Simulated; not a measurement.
# SnCl and its competing phases

Computed with DFT PBE, scalar-relativistic, plane waves, PAW. All cells share a 420 eV cutoff and Γ-centred k meshes spaced at most about 0.3 Å⁻¹ (about 0.25 or finer for metals, 2π included). No spin polarisation.

The zero of energy is the elements' standard structures at the same level (Cl₂ as a molecule); no fitted shifts are applied. The references include grey tin.

All energies are static (0 K, no zero-point motion). Weakly bound directions are ill-defined at this level, which has no dispersion term (SnCl2 Pnma). In SnCl P4/mmm an odd number of electrons in the primitive cell allows no gap without spin; a larger cell or a magnetic state could open one.

The competitors are the elements and 3 reference phases of this chemical system (from databases or known types: SnCl, SnCl2, SnCl4), relaxed at the same level; other known phases may be missing.

The candidate was reached from: random cell.

```xyz
2
Lattice="3.3284 0.0000 0.0000 0.0000 3.3284 0.0000 0.0000 0.0000 5.2927" Properties=species:S:1:pos:R:3 pbc="T T T"
Sn    0.0000    0.0000    0.0000
Cl    0.0000    0.0000    2.6464
```

Question: Into what would it decompose?

Answer: Its formation energy is -0.473 eV/atom. The lowest competing mixture at this composition is this:

```
phase    space group             source  share of atoms  ΔE_f (eV/atom)
   Sn              -            element          0.2500           0.000
SnCl2  Pnma (No. 62)  Materials Project          0.7500          -1.047
```

The mixture lies at -0.785 eV/atom, and the candidate lies 0.31 eV/atom above it. The candidate matches no cell in the subsets of the Crystallography Open Database and the Materials Project at hand. A phase this far over the hull is unlikely to be made.
